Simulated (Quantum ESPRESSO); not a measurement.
BaAl2O4, space group P6₃22 (No. 182):

```
CELL_PARAMETERS angstrom
      5.22700     0.00000     0.00000
     -2.61350     4.52671     0.00000
      0.00000     0.00000     8.80200
ATOMIC_POSITIONS crystal
  Ba 0.00000 0.00000 0.25000
  Ba 0.00000 0.00000 0.75000
  Al 0.33333 0.66667 0.05234
  Al 0.66667 0.33333 0.55234
  Al 0.33333 0.66667 0.44766
  Al 0.66667 0.33333 0.94766
  O  0.33333 0.66667 0.25000
  O  0.66667 0.33333 0.75000
  O  0.34983 0.00000 0.00000
  O  0.34983 0.34983 0.50000
  O  0.00000 0.34983 0.00000
  O  0.65017 0.00000 0.50000
  O  0.65017 0.65017 0.00000
  O  0.00000 0.65017 0.50000
```
The cell was made here from an entry of the Crystallography Open Database (unchecked): atoms relaxed with PBE in the measured cell (PBE without dispersion, pw.x of a modified build of Quantum ESPRESSO, symmetry kept).  Stability against distortions was not tested.

| site | Wyckoff letter | site symmetry |
|---|---|---|
| Ba | b | 32 |
| Al | f | 3 |
| O1 | c | 32 |
| O2 | g | 2 |

Cores are frozen. Against all-electron runs on small test molecules, this scheme's |Vzz| missed by −7 % on Al, −2 to +6 % on O. Ba had no test against all-electron runs. Spin–orbit coupling is left out, a limit on Ba.

Question: Where does symmetry force the field gradient to vanish or to be axial, and what does a PBE PAW density (pw.x of Quantum ESPRESSO, JTH datasets) with the all-electron reconstruction of Petrilli and co-workers give?

Answer: 
```csv
site,by symmetry,Vzz (a.u.),η_Q
Ba,"axial, η = 0 (an axis of order 3 or more)",-1.431,0.00
Al,"axial, η = 0 (an axis of order 3 or more)",0.063,0.00
O1,"axial, η = 0 (an axis of order 3 or more)",0.236,0.00
O2,η is free,0.300,0.35
```
